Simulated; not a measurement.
**C (space group R-3m), scan of one atom of the cell**

C (space group R-3m)

```yaml
crystal:
  lattice:
    - [1.22764, 0.70878, 3.34924]
    - [-1.22764, 0.70878, 3.34924]
    - [0.00000, -1.41755, 3.34924]
  atoms:
    - { symbol: C, position: [0.33335, 0.33335, 0.33335] }
    - { symbol: C, position: [0.66665, 0.66665, 0.66665] }
```

In this cell atom 1 (C, nearest neighbour C at 1.418 Å; its periodic images, 2.5 Å or more away, move with it) is moved by s along Cartesian [111], unit vector (0.577, 0.577, 0.577); all other atoms and the cell stay fixed.

Calculation: r2SCAN+rVV10 (plane waves to 500 eV, PAW, scalar-relativistic). k mesh 13×13×13 (Γ-centred), Fermi-Dirac smearing 0.05 eV. Energies are smeared free energies. Stress and pressure are positive under compression. F∥ is the force on the atom along that direction. F⊥ is the part of the force across the line. C was relaxed with its symmetry unable to fall. The relaxation of C began in C2/m and ended in this group. This is one of several known forms of C; the measured ambient cells at hand have space group No. 194 or 225 or 227. The zero of ΔE is the undisplaced structure.

```csv
s (Å),ΔE (eV/cell),F∥ (eV/Å),P (GPa),|F⊥| (eV/Å)
-0.140,0.442,6.424,6.3,3.051
-0.112,0.281,5.097,3.9,2.349
-0.084,0.157,3.776,2.2,1.693
-0.056,0.069,2.488,1.0,1.091
-0.028,0.017,1.229,0.2,0.531
0.000,0.000,-0.001,0.0,0.001
0.028,0.017,-1.195,0.2,0.506
0.056,0.066,-2.340,0.9,0.989
0.084,0.147,-3.418,1.9,1.449
0.112,0.257,-4.442,3.3,1.902
0.140,0.395,-5.404,5.1,2.350
```

What the scan shows:

| Property | Value |
|---|---|
| Energy at s = 0.140 Å | 395 meV/cell |
| Force along the line at s = -0.140 Å | 6.42 eV/Å |
| Symmetry of the curve | not even: the negative side lies higher at ±0.140 Å |
| Shape of the curve | a single well with its minimum at or next to zero displacement |
| Force constant k = d²E/ds² at s = 0 (finite differences) | 43.4 eV/Å² |
| Harmonic estimate at the end of the scan | ½ks² = 425 meV/cell against the computed 395 meV/cell, so the well is softer than harmonic there |

(For displaced atoms, the force is minus the slope of the energy, and its curvature is a force constant, which sets phonon frequencies.)
